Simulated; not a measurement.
## Is this Sb3Se stable against decomposition?

Computed with DFT PBE, scalar-relativistic, plane waves, PAW. All cells share a 420 eV cutoff and Γ-centred k meshes spaced at most about 0.3 Å⁻¹ (about 0.25 or finer for metals, 2π included). No spin polarisation.

The zero of energy is the elements' standard structures at the same level; no fitted shifts are applied.

Temperature and zero-point effects are left out. Weakly bound directions are ill-defined at this level, which has no dispersion term (Sb2Se3 Pnma). Spin–orbit coupling, which can matter for Sb, is left out. In Sb3Se Im-3m an odd number of electrons in the primitive cell allows no gap without spin; a larger cell or a magnetic state could open one. The reference form of Se is held partly by dispersion forces, which this level lacks.

The competitors are the elements and 2 reference phases of this chemical system (from databases or known types: Sb2Se3, SbSe), relaxed at the same level; other known phases may be missing.

The candidate was reached from: random cell.

```yaml
crystal:
  lattice:
    - [-3.05985, 3.05985, 3.05985]
    - [3.05985, -3.05985, 3.05985]
    - [3.05985, 3.05985, -3.05985]
  atoms:
    - { symbol: Sb, position: [0.00000, 0.50000, 0.50000] }
    - { symbol: Sb, position: [0.50000, 0.00000, 0.50000] }
    - { symbol: Sb, position: [0.50000, 0.50000, 0.00000] }
    - { symbol: Se, position: [0.00000, 0.00000, 0.00000] }
```

The lowest competing mixture at this composition:

```csv
phase,space group,source,share of atoms,ΔE_f (eV/atom)
Sb,-,element,0.5833,-0.0015
Sb2Se3,Pnma (No. 62),Materials Project,0.4167,-0.263
```

The lowest database cell of Sb (-0.0015) lies slightly below the reference, hence the non-zero entry.

Q: What are the hull's energy here, the candidate's formation energy and its margin?

A: The hull lies at -0.110 eV/atom, the weighted sum of the last column. The candidate has 0.005 eV/atom, which is 115 meV/atom above it. The candidate matches no cell in the subsets of the Crystallography Open Database and the Materials Project at hand. It is metastable at best. Checks: no imaginary mode at Γ (other wave vectors untested).
